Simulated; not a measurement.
## CaLa2Te4 in 6 trial structures

CaLa2Te4 was placed in 6 structures, borrowed from other compounds or built from prototypes, and relaxed with PBEsol and then r2SCAN+rVV10, symmetry kept. Energies are static, from a final single point; gaps are the least over its mesh and special points. Computed values alone, no measurements; non-magnetic cells, some hypothetical.

| start | ends in | volume (Å³/atom) | energy, r2SCAN+rVV10 (meV/atom) | gap, r2SCAN+rVV10 (eV) | shaken (PBEsol) |
| --- | --- | --- | --- | --- | --- |
| GeSb2Te4 type (No. 160) | R3m | 37.51 | 186 | 0.42 | falls 98 meV |
| MgIn2Se4 type (No. 166) | R-3m | 43.98 | 286 | 1.19 | falls 203 meV |
| SrAl2Te4 type (No. 97) | I4/mmm | 33.30 | 264 | metal | falls 18 meV |
| CdGa2S4 type (No. 82) | I-4 | 36.94 | 268 | 0.98 | falls 205 meV |
| CaY2Te4 type (No. 10) | P2/m | 37.67 | 0 | 1.10 | returns (7 atoms) |
| CdIn2Se4 type (No. 111) | P-42m | 37.33 | 264 | 1.32 | falls 185 meV |

Energies count from the lowest cell; the last column tells what a randomly displaced small cell does when relaxed without symmetry, which tests only the distortions that fit it.

Of the symmetric cells the lowest is the one started from CaY2Te4 type (No. 10), which ends in P2/m (No. 10), 186 meV an atom below the next (GeSb2Te4 type (No. 160)). Other structures, not tried here, could lie lower.

The cells shaken are PBEsol's, whose volumes can differ from those tabled by ten per cent. The falls are PBEsol's, in meV an atom on the shaken cell's own mesh; a cell that falls isn't a minimum, and its place in the table may change once it distorts.

The cells in order of energy (the first three):
- CaY2Te4 type (No. 10): P2/m, 37.67 Å³ an atom. Ca is surrounded by 6 Te at 3.15–3.21 Å; La is surrounded by 6 Te at 3.18–3.24 Å; La is surrounded by 6 Te at 3.22–3.25 Å; Te is surrounded by 2 Ca at 3.21 Å and 3 La at 3.24–3.25 Å; Te is surrounded by 1 Ca at 3.15 Å and 3 La at 3.18–3.22 Å.
- GeSb2Te4 type (No. 160): R3m, 37.51 Å³ an atom. Around Ca lie 6 Te at 2.97–3.49 Å; around La lie 6 Te at 3.09–3.45 Å; around La lie 6 Te at 3.16–3.35 Å; around Te lie 3 Ca at 2.97 Å; around Te lie 3 La at 3.09 Å; around Te lie 6 La at 3.35–3.45 Å; around Te lie 3 La at 3.16 Å and 3 Ca at 3.49 Å.
- SrAl2Te4 type (No. 97): I4/mmm, 33.30 Å³ an atom. Ca has 8 Te at 3.36 Å; La has 8 Te at 3.36 Å; Te has 4 La at 3.36 Å and 2 Ca at 3.36 Å.

The lowest symmetric cell:
```
Ca La Te
1.0
     7.87961    0.00000    0.00521
     0.00000    4.59659    0.00000
    -2.48508    0.00000    7.27947
Ca La Te
1 2 4
Direct
  0.50000 0.00000 0.50000
  0.00000 0.00000 0.00000
  0.50000 0.50000 0.00000
  0.75385 0.50000 0.74115
  0.25290 0.00000 0.75093
  0.24615 0.50000 0.25885
  0.74710 0.00000 0.24907
```

No spin-orbit coupling is included; it can move band edges with weight on the heavy atoms by tenths of an eV.

Wall time of the runs with 7 atoms in the input: r2SCAN+rVV10 single point (6 runs), 32 to 88 s each; PBEsol relaxation (12 runs), 55 s to 11 min each; r2SCAN+rVV10 relaxation (6 runs), 61 s to 4 min each. They ran on 4 threads of Arm Neoverse V1 or Arm Neoverse V2. Launch command: `dft run input.yaml --threads 4 --pin off --max-ram 4608MiB --backend cpu --events-out ev --progress --plain --runs-dir out`. Each time covers all that its run computed. The hosts were shared with other jobs. The program was a development build.
